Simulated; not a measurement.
CsH:
```
CELL_PARAMETERS angstrom
      3.85433     0.00000     0.00000
      0.00000     3.85433     0.00000
      0.00000     0.00000     3.85433
ATOMIC_POSITIONS crystal
  Cs 0.00000 0.00000 0.00000
  H  0.50000 0.50000 0.50000
```

Relaxed with PBE. Special points in fractions of this cell's reciprocal vectors: Γ (0.000, 0.000, 0.000); X (0.000, 0.500, 0.000); M (0.500, 0.500, 0.000); R (0.500, 0.500, 0.500).

Question: List the band energies nearest the valence-band maximum at these points for plane-wave PAW PBE.

Answer: In eV from the valence-band maximum; about four levels below and three above (degenerate sets whole), none deeper than 8.9 eV; points with the same levels are listed once.

```
k                    below                above
-  -----------------------  -------------------
Γ  -7.95 -7.95 -7.95 -1.93       3.38 3.38 6.95
X        -7.81 -7.81 -0.28  2.61 4.13 6.04 6.04
M              -7.68 -1.17  4.38 6.21 6.60 6.60
R   -8.86 -8.86 -8.86 0.00       2.77 2.77 2.77
```

Space group Pm-3m (CsCl type). The workflow started from a Materials Project entry (that database holds measured and hypothetical structures alike); the Crystallography Open Database copy checked does not list it. COD files the formula under space group No. 225, so this cell is another polymorph or a model. Its standing as an ambient phase is unchecked. The cell was relaxed with PBE under the symmetry of its start; its stability against distortions is not shown here. Spin–orbit coupling is left out wherever it is not named.

Potentials: the later of the program's two PAW sets.
